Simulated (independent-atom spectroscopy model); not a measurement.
Model calculation of the refractive index n = 1 − δ + i β from Henke atomic scattering factors, independent atoms; the tables cover 30 eV to 30 keV.

The intended calculation: Sm₂Se₂O, density 6.998 g/cm³, photon energy 12398.4 eV.

Task: The run returned δ = 7.681e-03 and β = 5.760e-04. What was wrong with the input?

Result: The density was typed in kg/m³, 1000 times too large, and δ and β scale with it. The sound input gives δ = 7.681e-06 and β = 5.760e-07. The typed input was:

```yaml
formula: Sm2Se2O
density: 6998   # g/cm3
photon_energy: 12398.4   # eV
```
